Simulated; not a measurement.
SiO$_{2}$:
```cif
data_O6Si3
_chemical_formula_sum 'Si3 O6'
_space_group_name_H-M_alt 'P3121'
_space_group_IT_number 152
_space_group_name_Hall 'P 31 2"'
_cell_length_a 4.92059
_cell_length_b 4.92059
_cell_length_c 5.41657
_cell_angle_alpha 90.000
_cell_angle_beta 90.000
_cell_angle_gamma 120.000
loop_
_atom_site_label
_atom_site_type_symbol
_atom_site_symmetry_multiplicity
_atom_site_Wyckoff_symbol
_atom_site_fract_x
_atom_site_fract_y
_atom_site_fract_z
_atom_site_occupancy
Si1 Si 3 a 0.53106 0.53106 0.00000 1
O1 O 6 c 0.41313 0.26907 0.21546 1
```

Relaxed at zero pressure with r²SCAN (plane waves, PAW).

Task: The volume is lowered by 9 % and shape and atoms relax at that volume. What pressure results, and how do the axes share the change?

Result: 4.7 GPa; a -3.5 %, b -3.5 %, c -2.3 %; the energy rises by 15 meV/atom.

Task: The gap sampled on the k-mesh is 6.61 eV before. And after?

Result: 6.96 eV.

Task: Give the new structure.

Result: 
Space group P3₁21 (No. 152); a = 4.749 Å, b = 4.749 Å, c = 5.291 Å, α = 90.00°, β = 90.00°, γ = 120.00°

| atom | site | symmetry | x | y | z |
|---|---|---|---|---|---|
| Si | 3a | .2. | 0.5448 | 0.5448 | 0.0000 |
| O | 6c | 1 | 0.4048 | 0.2908 | 0.2322 |

The phase is kept; no other phase was compared at this pressure.

Space group P3_121. Symmetry was held in the r²SCAN relaxation.

Potentials: the earlier of the program's two PAW sets. The files were generated under PBE; for other functionals the program regenerates the frozen cores, and for LDA and PBEsol the local potential too.
